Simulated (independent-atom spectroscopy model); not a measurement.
## X-ray reflectivity of Nb₂O₅ / MoS₂ / MgO

Calculated: specular X-ray reflectivity by Parratt recursion with Névot-Croce roughness and Henke factors; no beam divergence or background; θ is the grazing angle of incidence, not 2θ. Photon energy 8047.8 eV; layers from the top.

| layer | density (g/cm³) | thickness (nm) | roughness of its top (nm) |
| --- | --- | --- | --- |
| Nb₂O₅ | 4.09 | 1.89 | 0.63 |
| MoS₂ | 4.33 | 4.76 | 0.62 |
| MgO | 3.58 | substrate | 0.73 |

(θ (°), log₁₀ R): (0.100, -0.01), (0.150, -0.02), (0.200, -0.04), (0.250, -0.06), (0.300, -0.68), (0.350, -1.11), (0.400, -1.42), (0.450, -1.70), (0.500, -1.96), (0.550, -2.22), (0.600, -2.48), (0.650, -2.73), (0.700, -2.96), (0.750, -3.15), (0.800, -3.30), (0.850, -3.41), (0.900, -3.50), (0.950, -3.59), (1.000, -3.68), (1.050, -3.79), (1.100, -3.92), (1.150, -4.07), (1.200, -4.23), (1.250, -4.39), (1.300, -4.55), (1.350, -4.69), (1.400, -4.81), (1.450, -4.89), (1.500, -4.96), (1.550, -5.02), (1.600, -5.09), (1.650, -5.17), (1.700, -5.26), (1.750, -5.37), (1.800, -5.49), (1.850, -5.62), (1.900, -5.76), (1.950, -5.89), (2.000, -6.01), (2.050, -6.12), (2.100, -6.22), (2.150, -6.30), (2.200, -6.39), (2.250, -6.48), (2.300, -6.58), (2.350, -6.68), (2.400, -6.80), (2.450, -6.94), (2.500, -7.08), (2.550, -7.22)

The reflectivity stays below one half from 0.3° on. Away from its ends the grid shows no minima deeper than 0.02 in log₁₀ R, and log₁₀ R is -7.2 at 2.55°.
